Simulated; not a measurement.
ZrCl4:
Space group P2/c (No. 13); a = 6.144 Å, b = 7.147 Å, c = 6.075 Å, α = γ = 90.00°, β = 109.18°

| atom | site | symmetry | x | y | z |
|---|---|---|---|---|---|
| Zr | 2e | 2 | 0.0000 | 0.1690 | 0.2500 |
| Cl | 4g | 1 | 0.7371 | 0.3730 | 0.0095 |
| Cl | 4g | 1 | 0.2346 | 0.1106 | 0.9960 |

Relaxed at zero pressure with the unnamed program at the LDA level (PAW).

### Question
The volume is raised by 9 % and shape and atoms relax at that volume. What pressure results, and how do the axes share the change?

### Answer
-0.8 GPa; a 3.5 %, b 3.7 %, c 1.2 %; the energy rises by 7 meV/atom.

### Question
The gap sampled on the k-mesh is 3.37 eV before. And after?

### Answer
3.56 eV.

### Question
Give the new structure.

### Answer

Space group P2/c (No. 13); a = 6.3562 Å, b = 7.4140 Å, c = 6.1488 Å, α = γ = 90.00°, β = 108.60°

```
atom  site  symmetry       x       y       z
----  ----  --------  ------  ------  ------
Zr      2e         2  0.0000  0.1636  0.2500
Cl      4g         1  0.2561  0.3618  0.4795
Cl      4g         1  0.2248  0.1061  0.9946
```

The phase is kept; no other phase was compared at this pressure.

The workflow started from a Materials Project entry (that database holds measured and hypothetical structures alike); the Crystallography Open Database files this formula in space group No. 13, but the cells were not matched. Whether it is the stable phase at ambient conditions was not checked. Symmetry was held in the LDA relaxation; its stability against distortions is not shown here. The run is not spin-polarised. A crystal of weakly bound chains computed without a dispersion correction: the cell and the soft elastic constants depend strongly on that. Scalar-relativistic: spin–orbit coupling is off unless named, which matters more the heavier the elements.

Potentials: the earlier of the program's two PAW sets. The files were generated under PBE; for other functionals the program regenerates the frozen cores, and for LDA and PBEsol the local potential too.
